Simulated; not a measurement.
## ZnAgF$_{3}$: what symmetry allows forces and stress to be

```
CELL_PARAMETERS angstrom
4.00425 0.01183 0.00000
0.01183 3.98916 0.00000
0.00000 0.00000 3.93835
ATOMIC_POSITIONS crystal
Zn 0.50000 0.50000 0.50266
Ag 0.00000 0.00000 0.01101
F 0.50000 0.50000 0.00304
F 0.00000 0.50000 0.48846
F 0.50000 0.00000 0.49483
```

Computed with DFT PBEsol, scalar-relativistic, plane waves, PAW.

Cutoff 420 eV; k points 8×8×8 on the computed 5-atom cell (Γ-centred); Gaussian smearing, width 0.02 eV; no spin polarisation.

This distorted cell has space group P2, with 2 operations.

Task: Without a calculation: in which directions can each atom feel a force?

Result: A force must be left unchanged by every operation that keeps its atom in place, so it lies in the space that those operations leave fixed. Atoms that the group maps onto each other feel forces of one size.
| atom | site symmetry | operations at the site | equivalent to atom | allowed force (Cartesian) |
| --- | --- | --- | --- | --- |
| Zn1 | 2 | 2 | 1 | along (0.00, 0.00, 1.00) |
| Ag2 | 2 | 2 | 2 | along (0.00, 0.00, 1.00) |
| F3 | 2 | 2 | 3 | along (0.00, 0.00, 1.00) |
| F4 | 2 | 2 | 4 | along (0.00, 0.00, 1.00) |
| F5 | 2 | 2 | 5 | along (0.00, 0.00, 1.00) |

That leaves 5 independent force components of 15, tied by 1 condition that the forces sum to zero, so 4 remain. A relaxation in this cell that keeps the symmetry moves the atoms in these directions alone.

Task: And the stress tensor?

Result: It must be invariant under the point group, which leaves 4 independent components: yz, xz vanish.

Task: Do the computed values obey this?

Result: Yes. Forces (eV/Å):
```
Zn1  0.000  0.000  0.077
Ag2  0.000  0.000  0.022
F3   0.000  0.000 -0.189
F4   0.000  0.000  0.048
F5   0.000  0.000  0.042
```

Stress (GPa, compression positive, xx yy zz yz xz xy): 0.17 0.49 1.65 0.00 0.00 -0.12. The program imposes the same operations on density, forces and stress, so this confirms the analysis and is no independent test of the calculation.

The PBEsol single point behind this (5 atoms in its input) took 43 s (wall time) on one thread (processor not recorded). The program was a development build.
